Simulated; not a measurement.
## Property card for CrN

All numbers below come from DFT PBE, scalar-relativistic, plane waves, PAW.


The structure is relaxed at this level of theory with its symmetry kept, and needn't be the ground state of this composition.

```cif
data_structure
_symmetry_space_group_name_H-M 'P 1'
_symmetry_Int_Tables_number 1
_cell_length_a 2.5088
_cell_length_b 2.5088
_cell_length_c 2.5088
_cell_angle_alpha 90.000
_cell_angle_beta 90.000
_cell_angle_gamma 90.000
_cell_volume 15.79
loop_
_atom_site_label
_atom_site_type_symbol
_atom_site_fract_x
_atom_site_fract_y
_atom_site_fract_z
_atom_site_occupancy
Cr1 Cr 0.00000 0.00000 0.00000 1
N1 N 0.50000 0.50000 0.50000 1
```

* Space group: Pm-3m (No. 221)
* Volume per atom: 7.90 Å³
* Formation energy from the elements' standard states (uncorrected): +0.185 eV/atom
* Kohn–Sham band gap: none (metal)
* Density of states at the Fermi level: 1.2 states/eV per cell
* Orbital (Löwdin) character within 0.5 eV of the Fermi level: Cr 3d 87 %, N 2p 7 %
* Bader charge by site (e): Cr (1 in the cell) 1.26, N (1 in the cell) -1.26
* Total moment: 0.89 μB per cell
* Moment by site (μB): Cr1 0.91, N2 -0.13

Only this magnetic start was tried.

The cell was found from a structure generator's guess, not taken from experiment. Löwdin shares on free-atom orbitals overweight diffuse shells.

Cost: of two of the runs behind this (inputs of 2 atoms), the shorter took 30 s of wall time and the longer 53 s, on one thread of Arm Neoverse V2. Among them: PBE cell relaxation, 53 s. Launch command: `dft run input.yaml --threads 1 --pin off --max-ram 2048MiB --backend cpu --events-out ev --progress --plain --runs-dir out`. The hosts were shared, so the times are rough. The program was a development build.
